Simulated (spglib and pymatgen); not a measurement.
LiAsF₆: trigonal, a = 4.8863 Å, b = 4.8863 Å, c = 12.9721 Å, α = 90.00°, β = 90.00°, γ = 120.00°.

Q: Compute d for (-1 3 -2) and (131) and their interplanar angle.

A: d(-1 3 -2) = 1.553 Å, d(131) = 1.169 Å, angle between normals 37.9°; both lie in the zone [9 -1 -6].

Q: Compute d for (223) and (2 0 -1) and their interplanar angle.

A: d(223) = 1.176 Å, d(2 0 -1) = 2.088 Å, angle between normals 38.9°; both lie in the zone [-1 4 -2].

Q: Give the spacings of the planes (2 3 -1) and (031) and the angle between them.

A: d(2 3 -1) = 0.968 Å, d(031) = 1.402 Å, angle between normals 25.6°; both lie in the zone [3 -1 3].

Structure: Materials Project mp-9144, relaxed with DFT. Worked out with spglib and pymatgen to 0.01 Å.
